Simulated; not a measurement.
Unnamed-code input:

Unnamed-code input:
```yaml
crystal:
  lattice:
    - [4.8503454824, 0.0, 0.0]
    - [0.0, 4.8503454824, 0.0]
    - [0.0, 0.0, 4.8503454824]
  atoms:
    - { symbol: Al, position: [0.844355501, 0.844355501, 0.844355501] }
    - { symbol: Al, position: [0.655644499, 0.155644499, 0.344355501] }
    - { symbol: Al, position: [0.344355501, 0.655644499, 0.155644499] }
    - { symbol: Al, position: [0.155644499, 0.344355501, 0.655644499] }
    - { symbol: Pd, position: [0.1475589624, 0.1475589624, 0.1475589624] }
    - { symbol: Pd, position: [0.3524410376, 0.8524410376, 0.6475589624] }
    - { symbol: Pd, position: [0.6475589624, 0.3524410376, 0.8524410376] }
    - { symbol: Pd, position: [0.8524410376, 0.6475589624, 0.3524410376] }
kpoints:
  mp_grid: { grid: [9, 9, 9] }
  band_path:
    path:
      - [[0.0, 0.0, 0.0], [0.0, 0.5, 0.0], [0.5, 0.5, 0.0], [0.0, 0.0, 0.0], [0.5, 0.5, 0.5], [0.0, 0.5, 0.0]]  # Γ-X-M-Γ-R-X
      - [[0.5, 0.5, 0.5], [0.5, 0.5, 0.0], [0.5, 0.0, 0.0]]  # R-M-X_1
    npoints: 16
basis: { xc_grid: 2 }
hamiltonian:
  xc: pbesol
  pseudopotentials: { kind: paw }
scf:
  n_extra_bands: 16
  convergence: { dr2_threshold: 0.0000000001 }
  occupations: { method: gaussian, width: 0.1 }
checkpoint: { write: metal.run }
output:
  forces: true
  stress: true
  eigenvalues: true
  cutoff_correction: 700 eV
  dos:
    e_range: [-15.0, 12.0]
    de: 0.05
    nscf_kmesh: { grid: [13, 13, 13] }
    projected: { site_lists: { cell: [Al, Pd] } }
```

Output (shortened):

```
Pseudopotentials: kind: paw
Pseudopotential: Al, paw, valence charge 3
Pseudopotential: Pd, paw, valence charge 18
Functional definition: PBEsol
Crystal: 8 atoms, lattice volume = 114.109 Å³
Basis set: ecut = 420 eV, 2205 PW (Γ), exchange–correlation on 72×72×72 points (8 copies of the dense FFT grid, shifted against one another)
Bands: 58, of which v1, the nominal top of the filled ones, is band 42 counted from 1 (41 counted from 0)
Symmetry: 12 space group operations
Space group: P213 (ITA 198), of the structure as read, at distance tolerance 4.9e-5 Å
k-points: 45 of 729 (time reversal used)
PAW frozen core: Al, regenerated for the run's functional, and the local potential with it
PAW frozen core: Pd, regenerated for the run's functional, and the local potential with it
Initial wavefunctions: pseudopotential atomic-orbital guess
Eigensolver: davidson
Functional: x = pbesol(κ = 0.804, μ = 0.12345679012345678), c = pbesol(β = 0.046)
SCF iter   1: F=—  HF=-29732.279940 eV  |F-HF|=—  |Δ(HF+E_count)|=         —  Δρ=6.60e-3  dr2=3.91e-2  ethr=1.77e-3  ⟨swp⟩=5.8  Hψ=10626  notcnv=0  defer=179
all-band conjugate gradients solve this SCF's bands
preconditioner: auto → Kerker (q_TF=auto, 2.592 Å⁻¹)
SCF iter   2: F=—  HF=-29732.272526 eV  |F-HF|=—  |Δ(HF+E_count)|=   7.41e-3  Δρ=2.81e-3  dr2=6.50e-3  ethr=4.65e-5  ⟨swp⟩=2.0  Hψ=4019  notcnv=0  defer=205
SCF iter   3: F=—  HF=-29732.271432 eV  |F-HF|=—  |Δ(HF+E_count)|=   1.09e-3  Δρ=5.73e-4  dr2=2.45e-4  ethr=7.74e-6  ⟨swp⟩=2.0  Hψ=2925  notcnv=0  defer=205
SCF iter   4: F=—  HF=-29732.271393 eV  |F-HF|=—  |Δ(HF+E_count)|=   3.87e-5  Δρ=1.12e-4  dr2=1.70e-5  ethr=2.92e-7  ⟨swp⟩=2.1  Hψ=3922  notcnv=0  defer=205
SCF iter   5: F=—  HF=-29732.271272 eV  |F-HF|=—  |Δ(HF+E_count)|=   1.21e-4  Δρ=2.83e-5  dr2=8.05e-7  ethr=2.02e-8  ⟨swp⟩=2.3  Hψ=3356  notcnv=0  defer=205
SCF iter   6: F=—  HF=-29732.271265 eV  |F-HF|=—  |Δ(HF+E_count)|=   7.34e-6  Δρ=2.98e-6  dr2=1.12e-8  ethr=9.58e-10  ⟨swp⟩=2.3  Hψ=3239  notcnv=0  defer=205
SCF iter   7: F=—  HF=-29732.271265 eV  |F-HF|=—  |Δ(HF+E_count)|=   1.49e-9  Δρ=8.42e-7  dr2=1.48e-9  ethr=1.33e-11  ⟨swp⟩=2.2  Hψ=3356  notcnv=0  defer=205
SCF iter   8: F=-29732.271265 eV  HF=-29732.271265 eV  |F-HF|=2.18e-11  |Δ(HF+E_count)|=  3.86e-10  Δρ=1.83e-7  dr2=3.54e-11  ethr=1.00e-12  ⟨swp⟩=9.0  Hψ=12688  notcnv=0
SCF 1 converged in 8 iterations: F = -29732.271265 eV  dr2 = 3.54e-11
NSCF: frozen V_eff on 114 k-points
NSCF: frozen V_eff on 119 k-points
SCF converged after 8 iterations
Free energy (F): -29732.271265 eV
Harris-Foulkes:  -29732.271265 eV  (|F-HF|=2.18e-11)
Internal energy: -29732.261056 eV  (E = F + TS)
E sigma→0 (E₀):  -29732.266160 eV
Entropy (-TS):   -0.010209 eV (-1.276 meV/atom)
Estimated correction to a cutoff of 700 eV: -0.010540 eV
Fermi energy:    15.139829 eV
--- Per-component energies (eV) ---
  E_band       = -829.571060
  E_kinetic    = 2157.771871
  E_local      = -9983.951476  (includes V_loc(G=0)·N_el)
  E_nonlocal   = 911.478130
  E_hartree    = 4194.821999
  E_xc         = -836.491662
  E_vxc        = -972.182590  (∫ρ·V_xc dr)
  E_paw        = -16557.483953  (= ΣΔE_a)
  E_vpaw       = -1332.331852  (= ΣTr[D̂ρ^β])
  E_aug_tail   = 0.000850  (compensation charges beyond the density's cutoff)
  E_ewald      = -9619.693468
  E_core_change = 1.286653  (= ΣΔE_core)
  E_smearing   = -0.010209  (= −TS)
  E_closure    =  0.000000  (closes the sum)
  Σ components = -29732.271265   (vs F -29732.271265, Δ=0.00e0)
  [band-id]    e_kinetic+e_local+e_nonlocal+2·e_hartree+e_vxc+e_vpaw+e_augmentation_tail = -829.571068   (vs E_band -829.571060, Δ=-8.39e-6)
--- Forces (eV/Å), atoms counted from 1 ---
  atom   1  Al    -0.00000279    -0.00000279    -0.00000279
  atom   2  Al     0.00000279     0.00000279    -0.00000279
  atom   3  Al    -0.00000279     0.00000279     0.00000279
  atom   4  Al     0.00000279    -0.00000279     0.00000279
  atom   5  Pd     0.00036103     0.00036103     0.00036103
  atom   6  Pd    -0.00036103    -0.00036103     0.00036103
  atom   7  Pd     0.00036103    -0.00036103    -0.00036103
  atom   8  Pd    -0.00036103     0.00036103    -0.00036103
  max |Σ_I F_I| component: 6.22e-17 eV/Å
--- Stress (GPa, compression-positive) ---
        0.011380       0.000000       0.000000
        0.000000       0.011380       0.000000
        0.000000       0.000000       0.011380
  P = ⅓ Tr σ = 0.0114 GPa (0.114 kbar)
  The stress holds the Pulay correction. Without it, at fixed plane waves, as pw.x and ABINIT print it: P = -0.0395 GPa
  The stress includes an estimate of the error left by incomplete SCF convergence (largest component 0.0001 GPa).
--- Band table (eV; the first three rows and the last of 45) ---
  k-point 0: bands = ["-69.8090", "-69.7972", "-69.7972", "-69.7972", "-35.6313", "-35.6313", "-35.6313", "-35.5780", "-35.5653", "-35.5653", "-35.5653", "-35.5182", "-35.5182", "-35.4970", "-35.4970", "-35.4970", "4.9681", "8.8348", "8.8348", "8.8348", "10.2503", "10.2503", "10.2503", "10.5865", "10.5865", "10.5865", "10.7771", "11.2444", "11.2444", "11.3974", "11.3974", "11.3974", "12.0964", "12.0964", "12.0964", "12.8603", "12.8603", "13.6065", "13.6065", "13.6065", "14.7708", "14.7708", "14.7708", "19.1683", "19.1683", "19.1683", "19.2635", "19.2635", "19.9414", "19.9414", "19.9414", "20.5226", "21.4165", "21.4165", "21.4165", "23.7420", "23.7420", "23.7420"]
  k-point 1: bands = ["-69.8088", "-69.7984", "-69.7971", "-69.7964", "-35.6357", "-35.6319", "-35.6255", "-35.5793", "-35.5724", "-35.5668", "-35.5566", "-35.5177", "-35.5166", "-35.4985", "-35.4981", "-35.4962", "5.0530", "8.5553", "8.8419", "9.0281", "10.0912", "10.2339", "10.3245", "10.4907", "10.5545", "10.8407", "10.8895", "11.0694", "11.1744", "11.2017", "11.4571", "11.5783", "12.0204", "12.1148", "12.2407", "12.8246", "12.8484", "13.1666", "13.5787", "13.8079", "14.6320", "14.7399", "15.4665", "18.5422", "18.5787", "18.7572", "18.9527", "19.5736", "19.9762", "20.1238", "20.3838", "20.8796", "21.1136", "21.8539", "22.4019", "23.4565", "23.4745", "23.6530"]
  k-point 2: bands = ["-69.8080", "-69.7999", "-69.7969", "-69.7959", "-35.6384", "-35.6335", "-35.6186", "-35.5829", "-35.5772", "-35.5703", "-35.5469", "-35.5166", "-35.5127", "-35.5014", "-35.5006", "-35.4964", "5.3043", "8.1344", "8.8621", "9.1462", "9.8605", "10.2102", "10.4671", "10.5104", "10.5478", "10.8805", "10.9085", "11.0107", "11.0656", "11.2096", "11.4310", "11.7905", "11.9643", "12.1567", "12.4390", "12.7118", "12.7533", "12.9638", "13.5798", "13.6897", "14.6520", "14.6698", "16.4209", "17.8143", "17.9698", "18.0944", "18.4307", "19.8144", "20.0914", "20.3526", "20.5032", "21.5904", "21.9260", "22.5119", "22.5551", "22.9751", "23.1968", "24.4238"]
  k-point 44: bands = ["-69.8011", "-69.8009", "-69.7993", "-69.7992", "-35.6276", "-35.6268", "-35.6215", "-35.6205", "-35.5589", "-35.5574", "-35.5487", "-35.5471", "-35.4995", "-35.4988", "-35.4954", "-35.4948", "8.1608", "8.3229", "8.4914", "8.5830", "9.6868", "9.7351", "10.1377", "10.1774", "10.5906", "10.6194", "10.6837", "10.7403", "11.1232", "11.1546", "11.2235", "11.2664", "12.2567", "12.2727", "12.4230", "12.4646", "12.4832", "12.5802", "12.5855", "12.6635", "13.9779", "14.0748", "14.3886", "14.5244", "21.0683", "21.4501", "21.5595", "21.9836", "22.1443", "22.2732", "22.5918", "22.6217", "22.6858", "22.9831", "23.8139", "24.0353", "24.9672", "25.1392"]
  band table: 58 of 58 bands, residual norms ≤ 1.0e-3 eV
```

Cost: roughly 2.1 core-minutes on shared cores.

Space group P2_13. The workflow started from a Materials Project entry (that database holds measured and hypothetical structures alike); the Crystallography Open Database copy checked does not list it. The cell is AlPd in the FeSi (B20) structure type. Whether it is the stable phase at ambient conditions was not checked. Symmetry was held in the PBEsol relaxation; of distortions, only those at the zone centre were tested. The run is not spin-polarised. Spin–orbit coupling is left out wherever it is not named.

Potentials: the later of the program's two PAW sets.

The unnamed code is a plane-wave DFT program.
